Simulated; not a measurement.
Question: LuIn₃ (Cu3Au type, Pm-3m) is relaxed with PBE (plane waves, PAW). What lattice parameters of the conventional cell result?

Answer: a = 4.611 Å.

The workflow started from a Materials Project entry (that database holds measured and hypothetical structures alike); the Crystallography Open Database files this formula in space group No. 221, but the cells were not matched. Its standing as an ambient phase is unchecked. The PBE relaxation kept the symmetry of its start; its stability against distortions is not shown here. Scalar-relativistic: spin–orbit coupling is off unless named, which matters more the heavier the elements.

Potentials: the later of the program's two PAW sets.
